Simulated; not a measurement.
A starting guess for TaTe:

```yaml
crystal:
  lattice:
    - [3.47658, 0.00000, 0.00000]
    - [0.00000, 3.47658, 0.00000]
    - [0.00000, 0.00000, 3.47658]
  atoms:
    - { symbol: Ta, position: [0.00000, 0.00000, 0.00000] }
    - { symbol: Te, position: [0.50000, 0.50000, 0.50000] }
```

**Question.** What pressure does the unnamed program at the PBE level (PAW) find here?

**Answer.** -6.6 GPa.

**Question.** Cell and atoms are relaxed under the start's symmetry. What changes?

**Answer.** The volume shrinks by 5.0 % and the energy changes by -22 meV/atom; space group Pm-3m. Structure at the end of this first relaxation, on a coarse k-mesh:
```yaml
crystal:
  lattice:
    - [3.41813, 0.00000, 0.00000]
    - [0.00000, 3.41813, 0.00000]
    - [0.00000, 0.00000, 3.41813]
  atoms:
    - { symbol: Ta, position: [0.00000, 0.00000, 0.00000] }
    - { symbol: Te, position: [0.50000, 0.50000, 0.50000] }
```

The start of the workflow was typed in or built on a structure type; neither database checked (COD, Materials Project) lists it. Its standing as an ambient phase is unchecked. The cell was relaxed with PBE under the symmetry of its start; whether a distortion lowers the energy is not shown. No spin polarisation was allowed. Its formation energy is positive at this level, so the cell may be metastable or incomplete. Spin–orbit coupling is left out wherever it is not named.

Potentials: the earlier of the program's two PAW sets.
